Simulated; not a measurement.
Ca₃SnH₂:
```cif
data_H8Ca12Sn4
_chemical_formula_sum 'Ca12 Sn4 H8'
_space_group_name_H-M_alt 'Cmcm'
_space_group_IT_number 63
_space_group_name_Hall '-C 2c 2'
_cell_length_a 8.85070
_cell_length_b 11.36650
_cell_length_c 5.23336
_cell_angle_alpha 90.000
_cell_angle_beta 90.000
_cell_angle_gamma 90.000
loop_
_atom_site_label
_atom_site_type_symbol
_atom_site_symmetry_multiplicity
_atom_site_Wyckoff_symbol
_atom_site_fract_x
_atom_site_fract_y
_atom_site_fract_z
_atom_site_occupancy
Ca1 Ca 4 c 0.00000 0.10931 0.25000 1
Ca2 Ca 8 g 0.20286 0.38900 0.25000 1
Sn1 Sn 4 c 0.00000 0.69329 0.25000 1
H1 H 8 e 0.15164 0.00000 0.00000 1
```
(The calculation used a cell of 12 atoms; values per cell refer to that cell.)

Relaxed at zero pressure with DFT-r²SCAN with PAW potentials.

### Question
The volume is lowered by 6 % and shape and atoms relax at that volume. What pressure results, and how do the axes share the change?

### Answer
2.6 GPa; a -2.5 %, b -2.5 %, c -1.1 %; the energy rises by 10 meV/atom.

### Question
The gap sampled on the k-mesh is 0.39 eV before. And after?

### Answer
0.36 eV.

### Question
Give the new structure.

### Answer

Space group Cmcm (No. 63); a = 8.6282 Å, b = 11.0871 Å, c = 5.1734 Å, α = β = γ = 90.00°

| atom | site | symmetry | x | y | z |
|---|---|---|---|---|---|
| Ca | 4c | m2m | 0.0000 | 0.1115 | 0.2500 |
| Ca | 8g | ..m | 0.2023 | 0.3901 | 0.2500 |
| Sn | 4c | m2m | 0.0000 | 0.6906 | 0.2500 |
| H | 8e | 2.. | 0.1503 | 0.0000 | 0.0000 |

The phase is kept; no other phase was compared at this pressure.

The workflow started from a Materials Project entry (that database holds measured and hypothetical structures alike); the Crystallography Open Database files this formula in space group No. 63, but the cells were not matched. Whether it is the stable phase at ambient conditions was not checked. Symmetry was held in the r²SCAN relaxation; whether a distortion lowers the energy is not shown. Scalar-relativistic: spin–orbit coupling is off unless named, which matters more the heavier the elements.

Potentials: the later of the program's two PAW sets.
